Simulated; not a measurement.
## ⁸⁷Rb NMR of the central transition in Rb3ScV2O8

Cell: a computed structure from the Materials Project (it need not be an observed phase).

Space group P-3m1 (No. 164); a = 5.9290, c = 7.9076 Å, γ = 120.00°.

```csv
site,Wyckoff,site symmetry,x,y,z
Rb1,2d,3m.,0.3333,0.6667,0.7040
Rb3,1a,-3m.,0.0000,0.0000,0.0000
Sc,1b,-3m.,0.0000,0.0000,0.5000
V,2d,3m.,0.3333,0.6667,0.2694
O7,2d,3m.,0.3333,0.6667,0.0564
O9,6i,.m.,0.1701,0.8299,0.3429
```

One atom of each set is listed.

Level of theory: DFT, r2SCAN, plane waves and PAW (field gradients read without the response of the frozen cores, which leaves them typically 4 to 6 % off), scalar-relativistic, 500 eV cutoff, Γ-centred 4×4×3 k-points, Fermi–Dirac smearing 0.02 eV.

⁸⁷Rb has I = 3/2 and Q = 133.5 mb (Pyykkö 2018); at 16.4 T its Larmor frequency is ν₀ = 229.3 MHz. Only the quadrupole interaction is simulated: positions count from each site's isotropic chemical shift, and J coupling is left out, as are shift anisotropy and dipolar coupling, which fast spinning averages.

**Question.** What does the ⁸⁷Rb spectrum (fast magic-angle spinning) show for each site?

**Answer.** 

```json
{"site": "Rb1", "first shell": "10 O at 2.79–3.31 Å", "C_Q (MHz)": "5.67", "η": "0.00", "P_Q (MHz)": "5.67", "δ_QIS (ppm)": "-15.3", "breadth (kHz)": "7.52"}
{"site": "Rb3", "first shell": "12 O at 3.23–3.45 Å", "C_Q (MHz)": "-8.83", "η": "0.00", "P_Q (MHz)": "8.83", "δ_QIS (ppm)": "-37.1", "breadth (kHz)": "18.2"}
```

δ_QIS = −(ν_Q²/30ν₀²)[I(I+1) − 3/4](1 + η²/3) × 10⁶ ppm with ν_Q = 3|C_Q|/[2I(2I−1)]; it falls as 1/B₀² in ppm, and the breadth as 1/B₀ in kHz.

The broadest static pattern spans 44 kHz. The table holds for spinning faster than that; slower spinning leaves sidebands.

An axis of threefold or higher order runs through Rb1 and Rb3, so V_zz lies along it and η is zero.

At this cell the r2SCAN pressure is -6 GPa, so with r2SCAN the cell would shrink if it were relaxed. The entry's cell may itself be off. The largest force is 1.5 eV/Å, so the atoms aren't at the calculated equilibrium and relaxing them would move these values. Without spin–orbit coupling (the program notes it for Rb) the gradients can shift by some per cent, and by up to a factor of two, as the program warns.

Hardware: 1 thread of Intel Xeon 6975P-C (Granite Rapids) (x86_64; 16 cores open to the job, memory cap 3.0 GiB, no GPU), a shared host with a load of 0.3 a core. Wall time 14 s, CPU time 14 s, peak memory 1.1 GiB.
